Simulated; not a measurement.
Rb2InAgCl6 in space group Fm-3m (No. 225; Rb on 8c, In on 4a, Ag on 4b, Cl on 24e), DFT-PBE with PAW potentials. The conduction-band minimum lies at Γ, with 1 equivalent valley. Second derivatives d²E/dk² of the lowest band at one valley (eV·Å²), along Cartesian directions:

```
direction  d²E/dk²
---------  -------
[100]        27.93
[010]        27.93
[001]        27.93
[110]        27.91
[101]        27.91
[011]        27.91
```

Find the principal effective masses, the density-of-states mass and the conductivity mass.

Off-diagonal terms follow from H_xy = H[110] − (H_xx + H_yy)/2, and m*/mₑ = 7.620 eV·Å² over each eigenvalue: 0.27, 0.27, 0.27. One valley's DOS mass (m₁m₂m₃)^(1/3) = 0.27, conductivity mass 3/(Σ 1/mᵢ) = 0.27 mₑ.

What effective density of states Nc follows at 300 K for parabolic valleys?

Nc = 2.509e19 × 1 × (0.27)^(3/2) ≈ 3.5e18 cm⁻³.

The workflow started from a Materials Project entry (that database holds measured and hypothetical structures alike); the Crystallography Open Database copy checked does not list it. Whether it is the stable phase at ambient conditions was not checked. The PBE relaxation kept the symmetry of its start; its stability against distortions is not shown here. The run is not spin-polarised. Scalar-relativistic: spin–orbit coupling is off unless named, which matters more the heavier the elements.

Potentials: the later of the program's two PAW sets.

Edges and masses are those of Kohn–Sham bands, whose gap is no quasiparticle gap.
